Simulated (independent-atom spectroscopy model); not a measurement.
Simulated ion backscattering from a thin film (Rutherford cross sections with L'Ecuyer screening, mean atomic weights, no energy loss or resonances); ideal resolution, and atoms about as light as the ion give no peak. Conditions: 2 MeV ⁷Li ions, scattering angle 170°.

Q: Which composition gives this spectrum?

| energy (keV) | relative intensity |
| --- | --- |
| 827 | 21.4 |
| 1211 | 15.1 |
| 1544 | 100.0 |
| 1581 | 56.6 |

In this model the signal per atom, relative to the largest, is 0.0946 for the peak at 827, 0.266 for the peak at 1211, 0.883 for the peak at 1544, 1.00 for the peak at 1581.

A. FeAg₂SnS₄
B. Fe₂Ag₂SnS₅
C. Fe₂Ag₄Sn₂S₅
D. FeAg₂Sn₃S₈

A: A. Assignments: 827 S, 1211 Fe, 1544 Ag, 1581 Sn. Intensity over signal per atom gives S 21.4/0.0946 ≈ 230, Fe 15.1/0.266 ≈ 57, Ag 100.0/0.883 ≈ 110, Sn 56.6/1.00 ≈ 57, in the ratio 4 : 1 : 2 : 1.
